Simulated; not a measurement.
An input:

Input:
```yaml
crystal:
  lattice:
    - [0.0, 3.094401054, 3.094401054]
    - [3.094401054, 0.0, 3.094401054]
    - [3.094401054, 3.094401054, 0.0]
  atoms:
    - { symbol: In, position: [0.75, 0.75, 0.75] }
    - { symbol: As, position: [0.0, 0.0, 0.0] }
kpoints:
  mp_grid: { grid: [11, 11, 11] }
basis: { xc_grid: 2 }
hamiltonian:
  xc: pbe
  pseudopotentials: { paw: { folder: ./paw }, kind: paw }
scf:
  occupations: { method: gaussian, width: 0.05 }
relax:
  f_tol: 0.01
  max_steps: 60
  cell: { stress_tol: 0.008 }
output: { eigenvalues: true }
```

Task: How many symmetry operations and irreducible k-points will the run report?

Result: 24 operations, 56 of 1331 k-points.

Task: With a cutoff of 420 eV, how many plane waves at Γ?

Result: 1139.

It took very roughly 22 core-seconds on shared server cores.

Space group F-43m (zinc blende). The PBE relaxation kept the symmetry of its start.

Potentials: the earlier of the program's two PAW sets.

The program is a plane-wave DFT code.
